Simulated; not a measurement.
Input:

Input:
```yaml
crystal:
  lattice:
    - [4.7919427411, 0.0, 0.0]
    - [0.0, 2.769267185, 0.0]
    - [0.0, 0.0, 5.326549154]
  atoms:
    - { symbol: Ag, position: [0.25, 0.0, 0.8529350259] }
    - { symbol: Ag, position: [0.75, 0.0, 0.1470649741] }
    - { symbol: Nb, position: [0.25, 0.5, 0.3518232487] }
    - { symbol: Nb, position: [0.75, 0.5, 0.6481767513] }
kpoints:
  mp_grid: { grid: [9, 15, 8] }
basis: { xc_grid: 2 }
hamiltonian:
  xc: pbe
  pseudopotentials: { kind: paw }
scf:
  occupations: { method: gaussian, width: 0.1 }
relax:
  f_tol: 0.01
  max_steps: 60
  cell: { stress_tol: 0.015 }
output: { eigenvalues: true }
```

Output (shortened):

```
Pseudopotential: Ag, paw, valence charge 19
Pseudopotential: Nb, paw, valence charge 13
Functional definition: PBE
Crystal: 4 atoms, lattice volume = 70.684 Å³
Basis set: ecut = 420 eV, 1361 PW (Γ), exchange–correlation on 72×40×72 points (8 copies of the dense FFT grid, shifted against one another)
Bands: 39, of which v1, the nominal top of the filled ones, is band 32 counted from 1 (31 counted from 0)
Symmetry: 8 space group operations
Space group: Pmma (ITA 51), of the structure as read, at distance tolerance 4.1e-5 Å
k-points: 200 of 1080
SCF 1 converged in 6 iterations: F = -24284.595996 eV  dr2 = 6.38e-8
relax step   1: F+E_penalty+E_count = -24284.59599630 eV  Δ(F+E_penalty+E_count) = +0.000e0 eV  max|allowed force component| = 3.940e-2 eV/Å  Δτ_max = 0.0000 Å  P = -0.024 GPa  Ω = 70.684 Å³  (6 SCF iters, dr2 threshold 1.00e-7 eV, accepted)
Crystal: 4 atoms, lattice volume = 70.562 Å³
Basis set: ecut = 420 eV, 1367 PW (Γ), exchange–correlation on 72×40×72 points (8 copies of the dense FFT grid, shifted against one another)
the search or the solves at the SCF's close seem to have found levels that the self-consistency loop had missed (the run counts 1) …
SCF 2 converged in 6 iterations: F = -24284.596301 eV  dr2 = 2.03e-8
relax step   2: F+E_penalty+E_count = -24284.59630069 eV  Δ(F+E_penalty+E_count) = -3.044e-4 eV  max|allowed force component| = 7.114e-2 eV/Å  Δτ_max = 0.0125 Å  P = +0.319 GPa  Ω = 70.562 Å³  energy of the carried Pulay correction = +3.660e-5 eV  (6 SCF …
Crystal: 4 atoms, lattice volume = 70.726 Å³
SCF 3 converged in 6 iterations: F = -24284.597067 eV  dr2 = 1.37e-8
relax step   3: F+E_penalty+E_count = -24284.59706704 eV  Δ(F+E_penalty+E_count) = -7.663e-4 eV  max|allowed force component| = 1.163e-2 eV/Å  Δτ_max = 0.0083 Å  P = -0.093 GPa  Ω = 70.726 Å³  energy of the carried Pulay correction = -1.235e-5 eV  (6 SCF …
Crystal: 4 atoms, lattice volume = 70.675 Å³
SCF 4 converged in 6 iterations: F = -24284.597125 eV  dr2 = 1.41e-10
relax step   4: F+E_penalty+E_count = -24284.59712453 eV  Δ(F+E_penalty+E_count) = -5.749e-5 eV  max|allowed force component| = 4.108e-3 eV/Å  Δτ_max = 0.0018 Å  P = +0.014 GPa  Ω = 70.675 Å³  energy of the carried Pulay correction = +2.865e-6 eV  (6 SCF …
Crystal: 4 atoms, lattice volume = 70.677 Å³
SCF 5 converged in 6 iterations: F = -24284.597128 eV  dr2 = 6.04e-12
relax step   5: F+E_penalty+E_count = -24284.59712775 eV  Δ(F+E_penalty+E_count) = -3.222e-6 eV  max|allowed force component| = 6.352e-4 eV/Å  Δτ_max = 0.0005 Å  P = +0.008 GPa  Ω = 70.677 Å³  energy of the carried Pulay correction = +2.150e-6 eV  (6 SCF …
Crystal: 4 atoms, lattice volume = 70.677 Å³
Basis set: ecut = 420 eV, 1367 PW (Γ), exchange–correlation on 64×40×72 points (8 copies of the dense FFT grid, shifted against one another)
SCF 6 converged in 9 iterations: F = -24284.597124 eV  dr2 = 1.78e-17
relax step   6: F+E_penalty+E_count = -24284.59712370 eV  Δ(F+E_penalty+E_count) = +4.054e-6 eV  max|allowed force component| = 6.440e-4 eV/Å  Δτ_max = 0.0000 Å  P = +0.007 GPa  Ω = 70.677 Å³  stress off target by 9.70e-3 GPa  SCF on the basis re-selected at …
SCF converged after 9 iterations
Stability not checked: this state was not tested for a lower state beside it, because too few of the mixer's solves of this state at the end of the SCF gave a …
Free energy (F): -24284.597124 eV
Harris-Foulkes:  -24284.597124 eV  (|F-HF|=0.00e0)
Internal energy: -24284.581451 eV  (E = F + TS)
E sigma→0 (E₀):  -24284.589287 eV
Entropy (-TS):   -0.015673 eV (-3.918 meV/atom)
Fermi energy:    17.730883 eV
--- Per-component energies (eV) ---
  E_band       = -618.117306
  E_kinetic    = 1839.804475
  E_local      = -6195.374894  (includes V_loc(G=0)·N_el)
  E_nonlocal   = 396.083591
  E_hartree    = 2634.317457
  E_xc         = -721.241253
  E_vxc        = -896.409293  (∫ρ·V_xc dr)
  E_paw        = -13946.349823  (= ΣΔE_a)
  E_vpaw       = -1030.856731  (= ΣTr[D̂ρ^β])
  E_aug_tail   = 0.000633  (compensation charges beyond the density's cutoff)
  E_ewald      = -8291.821636
  E_smearing   = -0.015673  (= −TS)
  E_closure    = 0.000000  (closes the sum)
  Σ components = -24284.597124   (vs F -24284.597124, Δ=0.00e0)
--- Forces (eV/Å), atoms counted from 1 ---
  atom   1  Ag     0.00000000     0.00000000    -0.00033605
  atom   2  Ag     0.00000000     0.00000000     0.00033605
  atom   3  Nb     0.00000000     0.00000000     0.00064402
  atom   4  Nb     0.00000000     0.00000000    -0.00064402
  max |Σ_I F_I| component: 1.08e-19 eV/Å
--- Stress (GPa, compression-positive) ---
        0.009703       0.000000       0.000000
        0.000000       0.005141       0.000000
        0.000000       0.000000       0.007551
  P = ⅓ Tr σ = 0.0075 GPa (0.075 kbar)
--- Band table (eV; the first three rows and the last of 200) ---
  k-point 0: bands = ["-74.6925", "-74.6857", "-38.1749", "-38.1551", "-38.1320", "-38.1089", "-38.0677", "-38.0602", "-37.1656", "-37.0593", "-13.4680", "-13.3404", "-13.1340", "-12.8532", "-12.6095", "-12.5286", "10.4576", "11.5428", "11.6368", "11.9413", …
  k-point 1: bands = ["-74.6925", "-74.6857", "-38.1749", "-38.1551", "-38.1327", "-38.1089", "-38.0677", "-38.0602", "-37.1648", "-37.0593", "-13.4679", "-13.3402", "-13.1359", "-12.8534", "-12.6095", "-12.5287", "10.5603", "11.5565", "11.6851", "11.9532", …
  k-point 2: bands = ["-74.6925", "-74.6857", "-38.1748", "-38.1551", "-38.1343", "-38.1090", "-38.0677", "-38.0602", "-37.1629", "-37.0594", "-13.4675", "-13.3398", "-13.1405", "-12.8539", "-12.6097", "-12.5287", "10.8463", "11.6040", "11.7784", "12.0081", …
  k-point 199: bands = ["-74.6799", "-74.6788", "-38.1949", "-38.1932", "-38.1563", "-38.1528", "-38.1085", "-38.1047", "-36.9816", "-36.9639", "-13.7058", "-13.6838", "-13.3005", "-13.2778", "-12.8573", "-12.8119", "11.5317", "11.6226", "12.0982", "12.2904", …
--- Relaxed structure (5 steps of the walk, 5 accepted, 1 SCFs on fresh bases) ---
  F+E_penalty+E_count = -24284.59712370 eV   max|allowed force component| = 6.440e-4 eV/Å   (the final SCF, on the basis selected at the relaxed cell)
  cell:  # Å, volume = 70.6770 Å³
    - [4.7768706646693975, 0.0, 0.0]
    - [0.0, 2.7796043124142513, 0.0]
    - [0.0, 0.0, 5.322941595466317]
  atoms:
    - { symbol: Ag, position: [0.25, 6.842277657836021e-49, 0.8532048519839166] }
    - { symbol: Ag, position: [0.75, 0.0, 0.14679514801608348] }
    - { symbol: Nb, position: [0.25, 0.5, 0.352612023325921] }
    - { symbol: Nb, position: [0.75, 0.5, 0.647387976674079] }
```

Cost: roughly 90 core-seconds on shared cores.

The start of the workflow was typed in or built on a structure type; neither database checked (COD, Materials Project) lists it. It is a hypothetical cell. Symmetry was held in the PBE relaxation; whether a distortion lowers the energy is not shown. No spin polarisation was allowed. Its formation energy is positive at this level, so without thermal effects it is unstable against separation into the elements, and metastable at best. Scalar-relativistic: spin–orbit coupling is off unless named, which matters more the heavier the elements.

Potentials: the later of the program's two PAW sets.

The program is a plane-wave DFT code.
